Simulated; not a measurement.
GaP (rock salt, Fm-3m) at seven volumes, PBEsol (plane waves, PAW), scaled uniformly. One row is withheld.

```json
[
 {"V (Å³/atom)": "14.978", "P (GPa)": "?"},
 {"V (Å³/atom)": "15.472", "P (GPa)": "7.14"},
 {"V (Å³/atom)": "15.966", "P (GPa)": "3.27"},
 {"V (Å³/atom)": "16.459", "P (GPa)": "0.00"},
 {"V (Å³/atom)": "16.953", "P (GPa)": "-2.76"},
 {"V (Å³/atom)": "17.447", "P (GPa)": "-5.09"},
 {"V (Å³/atom)": "17.941", "P (GPa)": "-7.05"}
]
```

Fit the shown pressures and predict the withheld one.

P = (3/2)B₀(x^(7/2) − x^(5/2))[1 + (3/4)(B′ − 4)(x − 1)] with x = (V₀/V)^(2/3). Least squares on the six rows gives V₀ = 16.459 Å³/atom, B₀ = 100 GPa, B′ = 4.66. At V = 14.978, x = 1.0649 and P = 11.75 GPa. The run itself gave 11.71 GPa.

The start of the workflow was typed in or built on a structure type; neither database checked (COD, Materials Project) lists it. It is not the phase usual at ambient conditions (space group No. 216). The PBEsol relaxation kept the symmetry of its start; of distortions, only those at the zone centre were tested. Scalar-relativistic: spin–orbit coupling is off unless named, which matters more the heavier the elements.

Potentials: the earlier of the program's two PAW sets. The files were generated under PBE; for other functionals the program regenerates the frozen cores, and for LDA and PBEsol the local potential too.
